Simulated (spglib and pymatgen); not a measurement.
**WO3: a form to analyse**

WO$_{3}$: cubic, a = 3.8062 Å, b = 3.8062 Å, c = 3.8062 Å, α = 90.00°, β = 90.00°, γ = 90.00°.

Compute d for (321) and (3 0 -2) and their interplanar angle.

d(321) = 1.017 Å, d(3 0 -2) = 1.056 Å, angle between normals 58.7°; both lie in the zone [-4 9 -6].

Give the spacings of the planes (0 2 -1) and (-2 3 1) and the angle between them.

d(0 2 -1) = 1.702 Å, d(-2 3 1) = 1.017 Å, angle between normals 53.3°; both lie in the zone [524].

Compute d for (232) and (2 -2 3) and their interplanar angle.

d(232) = 0.923 Å, d(2 -2 3) = 0.923 Å, angle between normals 76.4°; both lie in the zone [13 -2 -10].

Structure: Materials Project mp-19390, relaxed with DFT. Worked out with spglib and pymatgen to 0.01 Å.
